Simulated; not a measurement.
Ba (bcc, W type)

```cif
data_Ba2
_chemical_formula_sum 'Ba2'
_space_group_name_H-M_alt 'Im-3m'
_space_group_IT_number 229
_space_group_name_Hall '-I 4 2 3'
_cell_length_a 4.88053
_cell_length_b 4.88053
_cell_length_c 4.88053
_cell_angle_alpha 90.000
_cell_angle_beta 90.000
_cell_angle_gamma 90.000
loop_
_atom_site_label
_atom_site_type_symbol
_atom_site_symmetry_multiplicity
_atom_site_Wyckoff_symbol
_atom_site_fract_x
_atom_site_fract_y
_atom_site_fract_z
_atom_site_occupancy
Ba1 Ba 2 a 0.00000 0.00000 0.00000 1
```
(The calculation used a cell of 1 atom; values per cell refer to that cell.)

Equation-of-state scan: isotropic scaling of the cell above, V₀ being its volume. Symmetry pins the atoms to their sites.

Computed with PBEsol (plane waves to 420 eV, PAW, scalar-relativistic). k mesh 14×14×14 (Γ-centred), Fermi-Dirac smearing 0.05 eV. Energies are smeared free energies. Stress and pressure are positive under compression. Ba was relaxed with its symmetry unable to fall. The relaxation of Ba began in Cmcm and ended in this group. ΔE is measured from the relaxed starting cell.

| a (Å) | ΔE (eV/atom) | P (GPa) |
|---|---|---|
| 4.7121 | 0.019 | 1.1 |
| 4.7467 | 0.012 | 0.9 |
| 4.7809 | 0.007 | 0.6 |
| 4.8146 | 0.003 | 0.4 |
| 4.8478 | 0.001 | 0.2 |
| 4.8805 | 0.000 | 0.0 |
| 4.9128 | 0.001 | -0.2 |
| 4.9448 | 0.003 | -0.3 |
| 4.9762 | 0.006 | -0.5 |
| 5.0073 | 0.010 | -0.6 |
| 5.0381 | 0.015 | -0.8 |

What the scan shows:

| Quantity | Result |
|---|---|
| Pressure at the smallest volume | 1.1 GPa |
| Energy cost of the largest compression | 19 meV/atom |
| Energy cost of the largest expansion | 15 meV/atom |
| Bulk modulus B₀ (third-order Birch-Murnaghan fit) | 9.2 GPa |
| Pressure derivative B₀′ (fit) | 2.9 |
| Equilibrium volume of the fit | 58.12 Å³/atom |
| Pressure for 5 % compression (fit) | 0.5 GPa |

The 11 points together took very roughly 50 core-seconds.

(Under strain, the slope of the energy per volume gives the stress and its curvature an elastic modulus.)
